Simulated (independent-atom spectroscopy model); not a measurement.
# Neutron scattering length density of Cs₂AgBiF₆

Material: Cs₂AgBiF₆, density 5.665 g/cm³ (from a DFT-relaxed cell). Computed from tabulated neutron scattering lengths and cross sections; absorption goes as the wavelength, and magnetic scattering is left out.

Wavelength 10 Å.

```
Scattering length density                                : 2.90 × 10⁻⁶ Å⁻²
Critical q                                               : 0.0121 Å⁻¹
Absorption coefficient                                   : 3.31 cm⁻¹
Incoherent coefficient                                   : 0.00496 cm⁻¹
N × coherent cross section (no crystal structure)        : 0.221 cm⁻¹
1/e length, absorption and incoherent                    : 3.02 mm
X-ray scattering length density at Cu Kα (rₑNΣf₁, Henke) : 40.0 × 10⁻⁶ Å⁻²
```
